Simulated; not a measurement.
With DFT-PBE with PAW potentials, Co6W7 in the trigonal phase (R-3m; Pearson symbol hR13) relaxes to a = 4.802 Å, c = 25.957 Å. Against the elements it lies at -0.053 eV/atom, with no fitted shifts.

Electronic character: metallic (no gap). The magnetic state found is non-magnetic (starting moments vanished).

The start of the workflow was typed in or built on a structure type; neither database checked (COD, Materials Project) lists it. Whether it is the stable phase at ambient conditions was not checked. Symmetry was held in the PBE relaxation; whether a distortion lowers the energy is not shown. The workflow began spin-polarised and lost its moments. Axis ratios of metals converge slowly with the k-mesh, so a and c are less sure than the volume. The references are the lowest solids computed at this level, not always the standard phases. Scalar-relativistic: spin–orbit coupling is off unless named, which matters more the heavier the elements.

Potentials: the earlier of the program's two PAW sets.
